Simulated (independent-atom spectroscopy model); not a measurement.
# X-ray reflectivity of Ga₂O₃ / Fe / HfN / SiC

Model calculation of the specular X-ray reflectivity by Parratt recursion with Névot-Croce roughness and Henke factors; no beam divergence or background; θ is the grazing angle of incidence, not 2θ. Photon energy 10000 eV; layers from the top.

```
layer  density (g/cm³)  thickness (nm)  roughness of its top (nm)
Ga₂O₃             5.29            42.1                       0.46
   Fe             6.77            7.07                       0.42
  HfN            11.87            9.43                       0.87
  SiC             3.21       substrate                       0.45
```

```csv
θ (°),log₁₀ R
0.06,0.00
0.07,0.00
0.08,0.00
0.09,0.00
0.1,-0.01
0.11,-0.01
0.12,-0.01
0.13,-0.01
0.14,-0.01
0.15,-0.01
0.16,-0.01
0.17,-0.01
0.18,-0.01
0.19,-0.01
0.2,-0.02
0.21,-0.02
0.22,-0.02
0.23,-0.03
0.24,-0.05
0.25,-0.11
0.26,-0.99
0.27,-0.18
0.28,-0.43
0.29,-0.78
0.3,-0.33
0.31,-0.38
0.32,-0.80
0.33,-1.08
0.34,-0.68
0.35,-0.70
0.36,-1.15
0.37,-2.37
0.38,-1.32
0.39,-1.17
0.4,-1.51
0.41,-3.24
0.42,-1.76
0.43,-1.37
0.44,-1.42
0.45,-1.84
```

The reflectivity stays below one half from 0.28° on. Away from its ends the grid shows 5 minima deeper than 0.02 in log₁₀ R, and log₁₀ R is -1.8 at 0.45°.
